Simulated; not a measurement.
Cs$_{2}$W(OF$_{2}$)$_{2}$, in the lowest of the structures calculated here: C2/m (No. 12), mS18; a = 11.0234 Å, b = 6.1449 Å, c = 5.0281 Å, α = γ = 90.00°, β = 92.25°; Cs 4i (0.179, 0.500, 0.301); W 2a (0.000, 0.000, 0.000); O 4i (0.144, 0.000, 0.188); F 8j (0.438, 0.275, 0.225). This is an ordered model cell: the inversion centre at W holds its two O atoms trans, whereas d⁰ W(VI) with two oxo ligands normally prefers them cis, so a lower arrangement is likely. All values below come from PBEsol (plane waves to 420 eV, PAW, scalar-relativistic). Element references, the lowest calculated here: Cs (Im-3m), W (Im-3m), O (C2/m, ferromagnetic, forced by one molecule a cell; α-O2 is antiferromagnetic), F (R-3m, a generated molecular cell); gases are represented by their molecular solids.

Total energies (eV/atom, σ → 0; comparable only within this code, potentials and settings):

```csv
phase,E (eV/atom)
Cs2W(OF2)2 (C2/m),-2862.061
Cs (Im-3m),-5585.796
W (Im-3m),-10256.563
O (C2/m),-558.291
F (R-3m),-797.657
WOF4 (I4),-2336.865
```

Problem. What is the formation energy of this C2/m form of Cs2W(OF2)2 from the elements?

Solution. E_f = -2862.061 − [2 × (-5585.796) + 1 × (-10256.563) + 2 × (-558.291) + 4 × (-797.657)] / 9 = -2.58 eV/atom (-23.2 eV per formula unit).

Static energies, no anion corrections, no zero-point energy. Values are rounded to 0.01 eV/atom. Spin-orbit coupling is missing from these energies, which matters for elements this heavy. The compounds carry no spin polarisation.
